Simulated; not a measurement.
**NbZn$_{3}$: stiffness from a series of strains**

```
CELL_PARAMETERS angstrom
3.93400 0.00000 0.00000
0.00000 3.93400 0.00000
0.00000 0.00000 3.93400
ATOMIC_POSITIONS crystal
Nb 0.00000 0.00000 0.00000
Zn 0.00000 0.50000 0.50000
Zn 0.50000 0.00000 0.50000
Zn 0.50000 0.50000 0.00000
```

Atoms are numbered in the order listed.

The cell comes from COD entry 2310977, which wasn't checked; take it as a given geometry.

Spin polarisation is left out, and whether a magnetic state lies lower isn't shown here.

All numbers below come from DFT, PBEsol, all-electron LAPW, scalar-relativistic.

Numerical set-up: a Γ-centred 10×10×10 k mesh, Fermi–Dirac smearing of 0.05 eV, basis error target 1 meV/atom, no spin polarisation.

The strain is applied along the Cartesian axes of the cell as listed (the other components stay zero). Fractional coordinates are held (clamped ions).

σ is the change of stress from the unstrained cell, whose pressure is -5.44 GPa (positive in compression); in σ tension is positive, so slopes are stress–strain coefficients at that pressure. In a metal the k mesh adds noise.

Only quantities that a quadratic follows smoothly over the whole series are listed; rougher ones are left out.

```
εxx = εyy  σzz (GPa)  σxx (GPa)
  -0.0200      -3.44      -5.92
  -0.0100      -1.62      -2.79
   0.0000       0.00       0.00
   0.0200       2.73       4.73
```

Fit the series and read off the stiffness at zero strain.

Least-squares fits y = p0 + p1 x + p2 x² to the rows give σzz (GPa): p1 = 154, p2 = -900; σxx (GPa): p1 = 266, p2 = -1500. So 2 C12 = 154 GPa and C11 + C12 = 266 GPa.

One run, at εxx = εyy = 0.0100, is withheld. Predict its row.

The fits give 1.46, 2.52; the run gave 1.43, 2.50.

Timing: 5 timed runs behind this (inputs of 4 atoms) took 1.7 to 2.6 min of wall time each (median 2.4 min), on one thread of Arm Neoverse V1 or Arm Neoverse V2. Launch command: `dft run input.yaml --threads 1 --pin off --max-ram 4096MiB --backend cpu --events-out ev --progress --plain --runs-dir out`. The hosts were shared with other jobs. The program was a development build.
